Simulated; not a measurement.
A plane-wave DFT run (scalar-relativistic PAW potentials unless the input names others): input and command.

```yaml
crystal:
  lattice:
    - [4.1118857337, 0.0, 0.0]
    - [0.0, 3.906291447, 0.0]
    - [0.0, 0.0, 4.1118857337]
  atoms:
    - { symbol: Sr, position: [0.0, 0.0, 0.0] }
    - { symbol: Tl, position: [0.5, 0.5, 0.5] }
basis:
  ecutwfc: "120 eV"
kpoints:
  mp_grid: { grid: [14, 14, 14] }
hamiltonian:
  xc: pbe
scf:
  occupations: { method: gaussian, width: 0.15 }
  max_iter: 80
output:
  forces: true
  eigenvalues: true
  stress: true
```

```bash
dft run input.yaml --threads 1 --pin off --max-ram 2560MiB --backend cpu --events-out ev --progress --plain --runs-dir out
```

Abridged log:
```
Basis set: ecut = 120 eV, 195 PW (Γ), exchange–correlation on 30×30×30 points (8 copies of the dense FFT grid, shifted against one another)
Bands: 16, of which v1, the nominal top of the filled ones, is band 12 counted from 1 (11 counted from 0)
Symmetry: 16 space group operations
k-points: 288 of 2744
SCF iter   1: F=—  HF=-14939.183431 eV  |F-HF|=—  |Δ(HF+E_count)|=         —  Δρ=2.30e-1  dr2=2.89e1  ethr=1.77e-3  ⟨swp⟩=5.0  Hψ=25101  notcnv=0
SCF iter   2: F=—  HF=-14928.671833 eV  |F-HF|=—  |Δ(HF+E_count)|=    1.05e1  Δρ=1.22e-1  dr2=7.53e0  ethr=1.77e-3  ⟨swp⟩=3.1  Hψ=11551  notcnv=0  defer=75
SCF iter   3: F=—  HF=-14924.590691 eV  |F-HF|=—  |Δ(HF+E_count)|=    4.08e0  Δρ=7.64e-3  dr2=3.11e-2  ethr=1.77e-3  ⟨swp⟩=3.0  Hψ=12309  notcnv=0  defer=80
SCF iter   4: F=—  HF=-14924.612131 eV  |F-HF|=—  |Δ(HF+E_count)|=   2.14e-2  Δρ=2.00e-3  dr2=2.08e-3  ethr=1.35e-4  ⟨swp⟩=2.0  Hψ=9839  notcnv=0  defer=80
SCF iter   5: F=—  HF=-14924.612352 eV  |F-HF|=—  |Δ(HF+E_count)|=   2.21e-4  Δρ=3.42e-4  dr2=1.04e-4  ethr=9.06e-6  ⟨swp⟩=2.2  Hψ=5733  notcnv=0  defer=80
SCF iter   6: F=—  HF=-14924.612390 eV  |F-HF|=—  |Δ(HF+E_count)|=   3.76e-5  Δρ=1.14e-4  dr2=1.68e-5  ethr=4.53e-7  ⟨swp⟩=1.9  Hψ=7090  notcnv=0  defer=80
SCF iter   7: F=—  HF=-14924.622429 eV  |F-HF|=—  |Δ(HF+E_count)|=   1.00e-2  Δρ=4.17e-5  dr2=3.22e-6  ethr=7.32e-8  ⟨swp⟩=2.0  Hψ=7580  notcnv=0  defer=80
SCF iter   8: F=—  HF=-14924.622428 eV  |F-HF|=—  |Δ(HF+E_count)|=   1.12e-6  Δρ=1.24e-5  dr2=1.44e-7  ethr=1.40e-8  ⟨swp⟩=2.4  Hψ=6020  notcnv=0  defer=80
SCF iter   9: F=-14924.622428 eV  HF=-14924.622428 eV  |F-HF|=7.28e-9  |Δ(HF+E_count)|=   2.80e-9  Δρ=2.62e-6  dr2=1.32e-8  ethr=4.35e-10  ⟨swp⟩=5.6  Hψ=16988  notcnv=0
SCF 1 converged in 9 iterations: F = -14924.622428 eV  dr2 = 1.32e-8
SCF converged after 9 iterations
Free energy (F): -14924.622428 eV
Harris-Foulkes:  -14924.622428 eV  (|F-HF|=7.28e-9)
Internal energy: -14924.608796 eV  (E = F + TS)
E sigma→0 (E₀):  -14924.615612 eV
Entropy (-TS):   -0.013632 eV (-6.816 meV/atom)
Fermi energy:    9.869660 eV
--- Forces (eV/Å), atoms counted from 1 ---
  atom   1  Sr     0.00000000     0.00000000     0.00000000
  atom   2  Tl     0.00000000     0.00000000     0.00000000
--- Stress (GPa, compression-positive) ---
        1.330016       0.000000       0.000000
        0.000000      -0.379846       0.000000
        0.000000       0.000000       1.330016
  P = ⅓ Tr σ = 0.7601 GPa (7.601 kbar)
```

Question: Find the fault.

Answer: The fault is a cutoff far too low (basis.ecutwfc: 420 → "120 eV", the first being the value of the sound run). Setting it back cures it. The log, from which this was withheld above, says: «Warning: basis.ecutwfc = 120 eV is below the records' recommended 420 eV, and the density's cutoff is lower with it unless basis.ecutrho_ratio is high enough to keep the records' density cutoff: compare with a run at a higher cutoff» The run converged all the same, with an energy at zero smearing 32.3 eV/atom above the reference's, pressure 0.76 GPa, largest force 0.000 eV/Å, no gap on the mesh, so convergence alone doesn't show that an input is right. A reference run from the same start on usual settings converged with pressure 1.47 GPa, largest force 0.000 eV/Å, no gap on the mesh.

The run took 4 s on 1 thread of AMD EPYC 7R43 64-Core Processor (Zen 3), on a shared host, peak memory 0.38 GiB.